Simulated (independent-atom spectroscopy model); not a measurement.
# Microprobe k-ratios of Li₄H₆Os

Material: Li₄H₆Os, density 3.807 g/cm³ (from a DFT-relaxed cell). k-ratios are calculated against notional pure-element standards by Monte Carlo with 8000 tracks; absorption is included, secondary fluorescence is not, and H to Be give no line.

Beam 15 keV at normal incidence, take-off angle 40°.

```
 line  mass share (%)  k-ratio  k / mass fraction  escaping fraction  mean depth (nm)
Os Mα            84.9    0.817               0.96               0.84              320
```

Run: 0.38 s of CPU time on 1 thread of Intel(R) Xeon(R) Processor @ 2.60GHz (shared host), peak memory 0.87 GiB. The time includes the standards where they had not yet been cached.
